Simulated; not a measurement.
Crystals of one structure type (fcc (Cu type)), relaxed and computed with PBEsol in a plane-wave PAW code.

```csv
crystal,a (Å)
Li,4.322
Al,4.014
Ca,5.455
Sr,5.919
Rh,3.780
Pd,3.875
Ir,3.830
Au,4.082
```

Not the usual ambient phase: Li, fcc (Cu type). All cells were relaxed under the symmetry of their starts (and spin orders); stability against distortions was not tested throughout. Rows with no word on spin ran without spin polarisation. Spin–orbit coupling is left out wherever it is not named.

Potentials: the earlier of the program's two PAW sets. The files were generated under PBE; for other functionals the program regenerates the frozen cores, and for LDA and PBEsol the local potential too.
